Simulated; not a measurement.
A run. Input:

Input:
```yaml
crystal:
  lattice:
    - [1.3440212495, -4.8271105085, 0.0]
    - [1.3440212495, 4.8271105085, 0.0]
    - [0.0, 0.0, 4.0756044902]
  atoms:
    - { symbol: W, position: [0.6574978175, 0.3425021825, 0.25] }
    - { symbol: Co, position: [0.9266432334, 0.0733567666, 0.25] }
    - { symbol: W, position: [0.3425021825, 0.6574978175, 0.75] }
    - { symbol: Co, position: [0.0733567666, 0.9266432334, 0.75] }
kpoints:
  mp_grid: { grid: [16, 16, 10] }
basis: { xc_grid: 2 }
hamiltonian:
  xc: pbe
  pseudopotentials: { paw: { folder: ./paw }, kind: paw }
scf:
  occupations: { method: gaussian, width: 0.1 }
relax:
  f_tol: 0.01
  max_steps: 60
  cell: { stress_tol: 0.015 }
output: { eigenvalues: true }
```

Output (shortened):

```
Pseudopotential: W, paw, valence charge 14
Pseudopotential: Co, paw, valence charge 17
Functional definition: PBE
Crystal: 4 atoms, lattice volume = 52.883 Å³
Basis set: ecut = 420 eV, 1041 PW (Γ), exchange–correlation on 72×72×60 points (8 copies of the dense FFT grid, shifted against one another)
Bands: 38, of which v1, the nominal top of the filled ones, is band 31 counted from 1 (30 counted from 0)
Symmetry: 8 space group operations
Space group: Cmcm (ITA 63), of the structure as read, at distance tolerance 3.8e-5 Å
k-points: 438 of 2560
SCF 1 converged in 11 iterations: F = -31023.765357 eV  dr2 = 4.01e-8
relax step   1: F+E_penalty+E_count = -31023.76535722 eV  Δ(F+E_penalty+E_count) = +0.000e0 eV  max|allowed force component| = 2.890e-2 eV/Å  Δτ_max = 0.0000 Å  P = -0.010 GPa  Ω = 52.883 Å³  (11 SCF iters, dr2 threshold 1.00e-7 eV, accepted)
Crystal: 4 atoms, lattice volume = 52.874 Å³
SCF 2 converged in 6 iterations: F = -31023.765835 eV  dr2 = 1.77e-9
relax step   2: F+E_penalty+E_count = -31023.76583502 eV  Δ(F+E_penalty+E_count) = -4.778e-4 eV  max|allowed force component| = 2.342e-3 eV/Å  Δτ_max = 0.0012 Å  P = +0.060 GPa  Ω = 52.874 Å³  energy of the carried Pulay correction = +7.337e-6 eV  (6 SCF …
Crystal: 4 atoms, lattice volume = 52.889 Å³
SCF 3 converged in 6 iterations: F = -31023.765869 eV  dr2 = 2.60e-11
relax step   3: F+E_penalty+E_count = -31023.76586872 eV  Δ(F+E_penalty+E_count) = -3.370e-5 eV  max|allowed force component| = 4.599e-3 eV/Å  Δτ_max = 0.0001 Å  P = -0.026 GPa  Ω = 52.889 Å³  energy of the carried Pulay correction = -4.845e-6 eV  (6 SCF …
Crystal: 4 atoms, lattice volume = 52.864 Å³
SCF 4 converged in 6 iterations: F = -31023.765888 eV  dr2 = 9.27e-11
relax step   4: F+E_penalty+E_count = -31023.76588819 eV  Δ(F+E_penalty+E_count) = -1.947e-5 eV  max|allowed force component| = 1.509e-3 eV/Å  Δτ_max = 0.0008 Å  P = +0.111 GPa  Ω = 52.864 Å³  energy of the carried Pulay correction = +1.504e-5 eV  (6 SCF …
Crystal: 4 atoms, lattice volume = 52.886 Å³
SCF 5 converged in 7 iterations: F = -31023.765879 eV  dr2 = 1.93e-12
relax step   5: F+E_penalty+E_count = -31023.76587903 eV  Δ(F+E_penalty+E_count) = -1.031e-5 eV  max|allowed force component| = 9.117e-4 eV/Å  Δτ_max = 0.0007 Å  P = -0.006 GPa  Ω = 52.886 Å³  energy of the carried Pulay correction = -2.460e-6 eV  (7 SCF iters, accepted)
Crystal: 4 atoms, lattice volume = 52.886 Å³
SCF 6 converged in 6 iterations: F = -31023.765890 eV  dr2 = 1.35e-13
relax step   6: F+E_penalty+E_count = -31023.76589022 eV  Δ(F+E_penalty+E_count) = -1.118e-5 eV  max|allowed force component| = 9.197e-4 eV/Å  Δτ_max = 0.0000 Å  P = -0.006 GPa  Ω = 52.886 Å³  stress off target by 1.32e-2 GPa  SCF on the basis re-selected at …
SCF converged after 6 iterations
Free energy (F): -31023.765890 eV
Harris-Foulkes:  -31023.765890 eV  (|F-HF|=0.00e0)
Internal energy: -31023.741290 eV  (E = F + TS)
E sigma→0 (E₀):  -31023.753590 eV
Entropy (-TS):   -0.024600 eV (-6.150 meV/atom)
Fermi energy:    20.843485 eV
--- Per-component energies (eV) ---
  E_band       = -613.949029
  E_kinetic    = 1429.935984
  E_local      = -6988.727619  (includes V_loc(G=0)·N_el)
  E_nonlocal   = 815.763020
  E_hartree    = 3131.082625
  E_xc         = -721.114739
  E_vxc        = -701.860761  (∫ρ·V_xc dr)
  E_paw        = -20296.789765  (= ΣΔE_a)
  E_vpaw       = -1431.225160  (= ΣTr[D̂ρ^β])
  E_aug_tail   = 0.000279  (compensation charges beyond the density's cutoff)
  E_ewald      = -8393.891077
  E_smearing   = -0.024600  (= −TS)
  E_closure    = 0.000000  (closes the sum)
  Σ components = -31023.765890   (vs F -31023.765890, Δ=0.00e0)
--- Forces (eV/Å), atoms counted from 1 ---
  atom   1  W      0.00000000    -0.00029177     0.00000000
  atom   2  Co     0.00000000     0.00091971     0.00000000
  atom   3  W      0.00000000     0.00029177     0.00000000
  atom   4  Co     0.00000000    -0.00091971     0.00000000
  max |Σ_I F_I| component: 1.39e-17 eV/Å
--- Stress (GPa, compression-positive) ---
       -0.010235       0.000000       0.000000
        0.000000      -0.013198       0.000000
        0.000000       0.000000       0.005352
  P = ⅓ Tr σ = -0.0060 GPa (-0.060 kbar)
--- Band table (eV; the first three rows and the last of 438) ---
  k-point 0: bands = ["-74.0238", "-74.0045", "-52.9789", "-52.9463", "-37.4593", "-37.3574", "-37.3436", "-37.3116", "-37.1479", "-37.1313", "-17.3510", "-17.3237", "-17.1005", "-17.0695", "-16.6577", "-16.5770", "11.7041", "15.4994", "15.8505", "16.7760", …
  k-point 1: bands = ["-74.0233", "-74.0050", "-52.9781", "-52.9471", "-37.4577", "-37.3669", "-37.3358", "-37.3114", "-37.1475", "-37.1317", "-17.3532", "-17.3246", "-17.0983", "-17.0715", "-16.6558", "-16.5791", "11.8270", "15.5039", "15.7451", "16.8481", …
  k-point 2: bands = ["-74.0219", "-74.0064", "-52.9759", "-52.9495", "-37.4530", "-37.3815", "-37.3258", "-37.3108", "-37.1463", "-37.1329", "-17.3581", "-17.3280", "-17.0930", "-17.0763", "-16.6503", "-16.5851", "12.1871", "15.4444", "15.6405", "16.7409", …
  k-point 437: bands = ["-74.0141", "-74.0141", "-52.9631", "-52.9631", "-37.4230", "-37.4230", "-37.3101", "-37.3101", "-37.1395", "-37.1395", "-17.3856", "-17.3856", "-17.0599", "-17.0599", "-16.6180", "-16.6180", "14.7728", "14.7728", "16.1786", "16.1786", …
--- Relaxed structure (5 steps of the walk, 4 accepted, 1 SCFs on fresh bases) ---
  F+E_penalty+E_count = -31023.76589022 eV   max|allowed force component| = 9.197e-4 eV/Å   (the final SCF, on the basis selected at the relaxed cell)
  cell:  # Å, volume = 52.8860 Å³
    - [1.3416901773405134, -4.821681011325188, 0.0]
    - [1.3416901773405134, 4.821681011325188, 0.0]
    - [0.0, 0.0, 4.087524808013328]
  atoms:
    - { symbol: W, position: [0.6573349669828474, 0.3426650330171524, 0.25] }
    - { symbol: Co, position: [0.9267080126076899, 0.07329198739231008, 0.25] }
    - { symbol: W, position: [0.3426650330171524, 0.6573349669828474, 0.7499999999999999] }
    - { symbol: Co, position: [0.07329198739231008, 0.9267080126076899, 0.7499999999999999] }
```

Cost: roughly 4 core-minutes on shared cores.

The start of the workflow was typed in or built on a structure type; neither database checked (COD, Materials Project) lists it. Whether it is the stable phase at ambient conditions was not checked. Symmetry was held in the PBE relaxation; whether a distortion lowers the energy is not shown. No spin polarisation was allowed. Scalar-relativistic: spin–orbit coupling is off unless named, which matters more the heavier the elements.

Potentials: the earlier of the program's two PAW sets.

The program is a plane-wave DFT code.
